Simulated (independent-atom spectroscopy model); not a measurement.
**Ion backscattering of ErVO₃**

Material: ErVO₃, density 8.019 g/cm³ (from a DFT-relaxed cell). Simulated ion backscattering from a thin film (Rutherford cross sections with L'Ecuyer screening, mean atomic weights, no energy loss or resonances); ideal resolution, and atoms about as light as the ion give no peak.

Input settings:

```yaml
task: "rbs"
elements: ["Er", "V", "O"]
counts: [1, 1, 3]
density: 8.019   # g/cm^3
ion: "H"
ion_energy: 0.2   # MeV
scattering_angle: 165   # deg
```

Conditions: 0.2 MeV ¹H ions, scattering angle 165°.

```csv
energy (keV),assignment,relative intensity,kinematic factor,cross section (b/sr)
156.1,O,4.4,0.7805,2.12
185.0,V,12.1,0.9252,17.4
195.3,Er,100.0,0.9766,144
```

Question: How do the shares of the listed intensity compare with the atomic fractions?

Answer: Er: 85.9 % of the intensity, 20.0 % of the atoms; V: 10.4 % of the intensity, 20.0 % of the atoms; O: 3.8 % of the intensity, 60.0 % of the atoms. The Rutherford cross section grows roughly as Z².
